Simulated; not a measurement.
A run. Input:

Input:
```yaml
crystal:
  lattice:
    - [3.824424073, 0.0, 0.0]
    - [0.0, 3.824424073, 0.0]
    - [0.0, 0.0, 8.6951815243]
  atoms:
    - { symbol: Zr, position: [0.5, 0.0, 0.2494317348] }
    - { symbol: Zr, position: [0.0, 0.5, 0.7505682652] }
    - { symbol: Ge, position: [0.5, 0.5, 0.0] }
    - { symbol: Ge, position: [0.0, 0.0, 0.0] }
    - { symbol: Sb, position: [0.5, 0.0, 0.6113203537] }
    - { symbol: Sb, position: [0.0, 0.5, 0.3886796463] }
kpoints:
  mp_grid: { grid: [11, 11, 5] }
  band_path:
    path:
      - [[0.0, 0.0, 0.0], [0.0, 0.5, 0.0], [0.5, 0.5, 0.0], [0.0, 0.0, 0.0], [0.0, 0.0, 0.5], [0.0, 0.5, 0.5], [0.5, 0.5, 0.5], [0.0, 0.0, 0.5]]  # Γ-X-M-Γ-Z-R-A-Z
      - [[0.0, 0.5, 0.0], [0.0, 0.5, 0.5]]  # X-R
      - [[0.5, 0.5, 0.0], [0.5, 0.5, 0.5]]  # M-A
    npoints: 12
hamiltonian:
  xc: r2scan
  pseudopotentials: { paw: { folder: ./paw }, kind: paw }
scf:
  n_extra_bands: 12
  convergence: { dr2_threshold: 0.0000000001 }
  occupations: { method: gaussian, width: 0.05 }
checkpoint: { write: metal.run }
output:
  forces: true
  stress: true
  eigenvalues: true
  cutoff_correction: 700 eV
  dos:
    e_range: [-15.0, 12.0]
    de: 0.05
    nscf_kmesh: { grid: [16, 16, 7] }
    projected: { site_lists: { cell: [Ge, Sb, Zr] } }
```

Output (shortened):

```
Pseudopotential: Zr, paw, valence charge 12
Pseudopotential: Ge, paw, valence charge 14
Pseudopotential: Sb, paw, valence charge 15
Functional definition: r2SCAN
Crystal: 6 atoms, lattice volume = 127.178 Å³
Basis set: ecut = 500 eV, 3223 PW (Γ), exchange–correlation on 120×120×256 points (64 copies of the dense FFT grid, shifted against one another)
Bands: 53, of which v1, the nominal top of the filled ones, is band 41 counted from 1 (40 counted from 0)
Symmetry: 16 space group operations
Space group: P4/nmm (ITA 129), of the structure as read, at distance tolerance 5.0e-5 Å
k-points: 63 of 605
SCF iter   1: F=—  HF=-29999.263677 eV  |F-HF|=—  |Δ(HF+E_count)|=         —  Δρ=4.56e-2  dr2=7.40e0  dr2_τ=1.32e-1  ethr=3.10e-3  ⟨swp⟩=6.0  Hψ=12037  notcnv=0  defer=6
preconditioner: auto → Kerker (q_TF=auto, 2.536 Å⁻¹)
SCF iter   2: F=—  HF=-29998.335106 eV  |F-HF|=—  |Δ(HF+E_count)|=   9.29e-1  Δρ=2.35e-2  dr2=1.92e0  dr2_τ=3.87e-2  ethr=3.10e-3  ⟨swp⟩=2.9  Hψ=5157  notcnv=0  defer=286
SCF iter   3: F=—  HF=-29998.248140 eV  |F-HF|=—  |Δ(HF+E_count)|=   8.70e-2  Δρ=8.60e-3  dr2=2.74e-1  dr2_τ=8.64e-3  ethr=2.34e-3  ⟨swp⟩=2.2  Hψ=4071  notcnv=0  defer=286
SCF iter   4: F=—  HF=-29998.239697 eV  |F-HF|=—  |Δ(HF+E_count)|=   8.44e-3  Δρ=3.36e-3  dr2=2.89e-2  dr2_τ=4.23e-4  ethr=3.34e-4  ⟨swp⟩=2.9  Hψ=5869  notcnv=0  defer=287
SCF iter   5: F=—  HF=-29998.232445 eV  |F-HF|=—  |Δ(HF+E_count)|=   7.25e-3  Δρ=1.60e-3  dr2=4.46e-3  dr2_τ=1.05e-4  ethr=3.52e-5  ⟨swp⟩=2.0  Hψ=4956  notcnv=0  defer=286
SCF iter   6: F=—  HF=-29998.233716 eV  |F-HF|=—  |Δ(HF+E_count)|=   1.27e-3  Δρ=5.04e-4  dr2=6.93e-4  dr2_τ=1.20e-5  ethr=5.44e-6  ⟨swp⟩=2.0  Hψ=5411  notcnv=0  defer=286
SCF iter   7: F=—  HF=-29998.233834 eV  |F-HF|=—  |Δ(HF+E_count)|=   1.18e-4  Δρ=1.74e-4  dr2=5.93e-5  dr2_τ=1.48e-6  ethr=8.45e-7  ⟨swp⟩=2.0  Hψ=3861  notcnv=0  defer=286
SCF iter   8: F=—  HF=-29998.233845 eV  |F-HF|=—  |Δ(HF+E_count)|=   1.14e-5  Δρ=6.09e-5  dr2=4.81e-6  dr2_τ=8.15e-7  ethr=7.23e-8  ⟨swp⟩=2.0  Hψ=5611  notcnv=0  defer=286
SCF iter  14: F=-29998.233843 eV  HF=-29998.233843 eV  |F-HF|=0.00e0  |Δ(HF+E_count)|=  6.91e-11  Δρ=7.75e-8  dr2=7.80e-12  dr2_τ=2.61e-13  ethr=1.00e-12  ⟨swp⟩=11.0  Hψ=13112  notcnv=0
SCF 1 converged in 14 iterations: F = -29998.233843 eV  dr2 = 7.80e-12
NSCF: frozen V_eff on 111 k-points
NSCF: frozen V_eff on 180 k-points
SCF converged after 14 iterations
Free energy (F): -29998.233843 eV
Harris-Foulkes:  -29998.233843 eV  (|F-HF|=0.00e0)
Internal energy: -29998.232303 eV  (E = F + TS)
E sigma→0 (E₀):  -29998.233073 eV
Entropy (-TS):   -0.001541 eV (-0.257 meV/atom)
Estimated correction to a cutoff of 700 eV: -0.009226 eV
Fermi energy:    13.076458 eV
--- Per-component energies (eV) ---
  E_band       = -652.065223
  E_kinetic    = 1146.266508
  E_local      = -7927.222380  (includes V_loc(G=0)·N_el)
  E_nonlocal   = 1367.180806
  E_hartree    = 3498.081151
  E_xc         = -613.151595
  E_vxc        = -734.503500  (∫ρ·V_xc dr)
  E_paw        = -19152.218622  (= ΣΔE_a)
  E_vpaw       = -1542.063459  (= ΣTr[D̂ρ^β])
  E_aug_tail   = 0.000057  (compensation charges beyond the density's cutoff)
  E_vtau       = 42.114464  (kinetic-family band-sum trace: ∫τ·v_τ [+ j·A + Jᵃ·Aᵃ] dr)
  E_ewald      = -8315.679338
  E_core_change = -1.488891  (= ΣΔE_core)
  E_smearing   = -0.001541  (= −TS)
  E_closure    = 0.000000  (closes the sum)
  Σ components = -29998.233843   (vs F -29998.233843, Δ=0.00e0)
  [band-id]    e_kinetic+e_local+e_nonlocal+2·e_hartree+e_vxc+e_vpaw+e_augmentation_tail+e_vtau = -652.065201   (vs E_band -652.065223, Δ=2.24e-5)
--- Forces (eV/Å), atoms counted from 1 ---
  atom   1  Zr     0.00000000     0.00000000    -0.00002198
  atom   2  Zr     0.00000000     0.00000000     0.00002198
  atom   3  Ge     0.00000000     0.00000000     0.00000000
  atom   4  Ge     0.00000000     0.00000000     0.00000000
  atom   5  Sb     0.00000000     0.00000000    -0.00001883
  atom   6  Sb     0.00000000     0.00000000     0.00001883
  max |Σ_I F_I| component: 0.00e0 eV/Å
--- Stress (GPa, compression-positive) ---
       -0.001241       0.000000       0.000000
        0.000000      -0.001241       0.000000
        0.000000       0.000000       0.001527
  P = ⅓ Tr σ = -0.0003 GPa (-0.003 kbar)
--- Band table (eV; the first three rows and the last of 63) ---
  k-point 0: bands = ["-37.3427", "-37.3422", "-16.1480", "-16.1295", "-16.1295", "-16.1255", "-16.1045", "-16.0864", "-16.0839", "-16.0839", "-16.0740", "-16.0705", "-14.7507", "-14.7019", "-14.6268", "-14.6268", "-14.6208", "-14.6208", "-11.8123", …
  k-point 1: bands = ["-37.3426", "-37.3422", "-16.1481", "-16.1295", "-16.1295", "-16.1255", "-16.1045", "-16.0864", "-16.0839", "-16.0839", "-16.0740", "-16.0705", "-14.7478", "-14.7047", "-14.6277", "-14.6277", "-14.6198", "-14.6198", "-11.8123", …
  k-point 2: bands = ["-37.3425", "-37.3424", "-16.1482", "-16.1295", "-16.1295", "-16.1255", "-16.1045", "-16.0864", "-16.0839", "-16.0839", "-16.0740", "-16.0705", "-14.7421", "-14.7102", "-14.6289", "-14.6289", "-14.6187", "-14.6187", "-11.8123", …
  k-point 62: bands = ["-37.3314", "-37.3314", "-16.1505", "-16.1494", "-16.1449", "-16.1430", "-16.0981", "-16.0947", "-16.0860", "-16.0812", "-16.0548", "-16.0537", "-14.7142", "-14.7121", "-14.7043", "-14.7028", "-14.6830", "-14.6822", "-11.7010", …
```

Cost: roughly 5 core-minutes on shared cores.

The workflow started from a Materials Project entry (that database holds measured and hypothetical structures alike); the Crystallography Open Database copy checked does not list it. Its standing as an ambient phase is unchecked. The r²SCAN relaxation kept the symmetry of its start; whether a distortion lowers the energy is not shown. No spin polarisation was allowed. Scalar-relativistic: spin–orbit coupling is off unless named, which matters more the heavier the elements.

Potentials: the earlier of the program's two PAW sets. The files were generated under PBE; for other functionals the program regenerates the frozen cores, and for LDA and PBEsol the local potential too.

The program is a plane-wave DFT code.
